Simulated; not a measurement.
Problem. Monolayer Sn (flat triangular-type, P6/mmm in the vacuum cell, 1 atoms) is relaxed with DFT-r²SCAN+D4 with PAW potentials. What in-plane lattice constant results?

Solution. a = 3.116 Å.

Electronic character: metallic. Work function: 4.40 eV. Gap with spin–orbit coupling: none.

The layer was typed in or built on a layer type; whether it exists free-standing was not checked. It is flat by the symmetry kept. The r²SCAN+D4 relaxation kept the symmetry of its start; its stability against distortions is not shown here. The pairwise dispersion correction was not fitted to metals. Spin–orbit coupling is left out wherever it is not named.

Potentials: the later of the program's two PAW sets.
